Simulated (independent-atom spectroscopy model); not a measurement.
## X-ray reflectivity of Ir / Zr / IrO₂ / SiO₂

Simulated: specular X-ray reflectivity by Parratt recursion with Névot-Croce roughness and Henke factors; no beam divergence or background; θ is the grazing angle of incidence, not 2θ. Photon energy 8047.8 eV; layers from the top.

```
layer  density (g/cm³)  thickness (nm)  roughness of its top (nm)
   Ir            21.18              14                       0.15
   Zr             5.83            29.2                       0.86
 IrO₂             10.2            5.86                       0.74
 SiO₂              2.2       substrate                       0.69
```

(θ (°), log₁₀ R): (0.070, -0.01), (0.090, -0.01), (0.110, -0.02), (0.130, -0.02), (0.150, -0.02), (0.170, -0.02), (0.190, -0.03), (0.210, -0.03), (0.230, -0.04), (0.250, -0.04), (0.270, -0.04), (0.290, -0.05), (0.310, -0.05), (0.330, -0.06), (0.350, -0.06), (0.370, -0.07), (0.390, -0.07), (0.410, -0.08), (0.430, -0.09), (0.450, -0.10), (0.470, -0.11), (0.490, -0.13), (0.510, -0.15), (0.530, -0.17), (0.550, -0.22), (0.570, -0.28), (0.590, -0.36), (0.610, -0.52), (0.630, -0.81), (0.650, -1.05), (0.670, -1.12), (0.690, -1.19), (0.710, -1.06), (0.730, -0.98), (0.750, -1.07), (0.770, -1.23), (0.790, -1.33), (0.810, -1.48), (0.830, -1.77), (0.850, -1.98), (0.870, -1.91), (0.890, -1.90), (0.910, -1.85), (0.930, -1.70), (0.950, -1.64), (0.970, -1.72), (0.990, -1.85), (1.010, -1.85), (1.030, -1.86), (1.050, -2.04), (1.070, -2.40), (1.090, -2.46), (1.110, -2.29), (1.130, -2.37), (1.150, -2.57), (1.170, -2.42), (1.190, -2.19), (1.210, -2.17), (1.230, -2.32), (1.250, -2.43)

The reflectivity stays below one half from 0.59° on. Away from its ends the grid shows 4 minima deeper than 0.02 in log₁₀ R, and log₁₀ R is -2.4 at 1.25°.
